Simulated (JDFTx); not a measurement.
Ga2Cu(001) slab cut from bulk Ga2Cu (space group P4/mmm, indices of the conventional cell, lattice of the Materials Project entry mp-11359, not re-optimised): 6 atoms in 6 planes, a 1x1 cell of 7.84 Å² (|a| = 2.799, |b| = 2.799 Å), 9.1 Å between the outermost planes, Ga outermost, slab composition Ga4Cu2, cell height 25.1 Å, 8×8×1 k mesh, Fermi smearing 0.01 Ha, no spin polarisation. Whether this polymorph is the ambient one wasn't checked.

Level of theory: PBE, GBRV ultrasoft potentials, plane waves to 20/100 Ha; code: JDFTx (a modified build). Vacuum. The outer atoms relax from bulk positions, keeping the cell's symmetry; the lattice is not PBE's own optimum in this code, and that strain can shift the moves by a few hundredths of an ångström. Input:

```
lattice \
  5.2901749023 0.0000000000 0.0000000000 \
  0.0000000000 5.2901749023 0.0000000000 \
  0.0000000000 0.0000000000 47.4321257281
coords-type Lattice
ion Cu 0.0000000000 0.0000000000 -0.1156043820 0
ion Cu 0.0000000000 0.0000000000 0.1156043820 0
ion Ga 0.5000000000 0.5000000000 -0.1813416590 1
ion Ga 0.5000000000 0.5000000000 -0.0498671060 0
ion Ga 0.5000000000 0.5000000000 0.0498671060 0
ion Ga 0.5000000000 0.5000000000 0.1813416590 1
ion-species pseudo/cu_pbe_v1.2.upf
ion-species pseudo/ga_pbe_v1.4.upf
elec-cutoff 20 100
elec-ex-corr gga-PBE
coulomb-interaction Slab 001
coulomb-truncation-embed 0 0 0
kpoint-folding 8 8 1
elec-smearing Fermi 0.01
lcao-params 10
elec-n-bands 71
electronic-scf nIterations 100 energyDiffThreshold 1e-07
ionic-minimize nIterations 10 energyDiffThreshold 1e-5 knormThreshold 4e-4
dump-name vac.$VAR
dump End State Ecomponents EigStats BandEigs Forces ElecDensity IonicPositions Fillings Kpoints Dtot
```

Question: How far do the free atoms of the upper face move along the normal, and how much energy is released?

Answer: Ga (atom 6) 0.24 Å (positive: outward). The free energy falls by 0.153 eV per cell, 157 mJ/m².
